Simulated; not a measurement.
Ta3Sn in space group Fm-3m (No. 225; Sn on 4a, Ta on 4b, Ta on 8c) at seven volumes, the unnamed program at the PBEsol level (PAW), scaled uniformly. One row is withheld.

```json
[
 {"V (Å³/atom)": "16.605", "P (GPa)": "21.72"},
 {"V (Å³/atom)": "17.152", "P (GPa)": "13.32"},
 {"V (Å³/atom)": "17.699", "P (GPa)": "6.14"},
 {"V (Å³/atom)": "18.247", "P (GPa)": "0.00"},
 {"V (Å³/atom)": "18.794", "P (GPa)": "?"},
 {"V (Å³/atom)": "19.342", "P (GPa)": "-9.73"},
 {"V (Å³/atom)": "19.889", "P (GPa)": "-13.57"}
]
```

Fit the shown pressures and predict the withheld one.

P = (3/2)B₀(x^(7/2) − x^(5/2))[1 + (3/4)(B′ − 4)(x − 1)] with x = (V₀/V)^(2/3). Least squares on the six rows gives V₀ = 18.247 Å³/atom, B₀ = 189 GPa, B′ = 4.21. At V = 18.794, x = 0.9805 and P = -5.25 GPa. The run itself gave -5.25 GPa.

A made-up cell: these elements were put on the sites of a structure type; neither database checked (COD, Materials Project) lists it. COD files the formula under space group No. 223, so this cell is another polymorph or a model. Whether it is the stable phase at ambient conditions was not checked. The cell was relaxed with PBEsol under the symmetry of its start. At this level the phase is mechanically unstable. The run is not spin-polarised. Scalar-relativistic: spin–orbit coupling is off unless named, which matters more the heavier the elements.

Potentials: the earlier of the program's two PAW sets. The files were generated under PBE; for other functionals the program regenerates the frozen cores, and for LDA and PBEsol the local potential too.
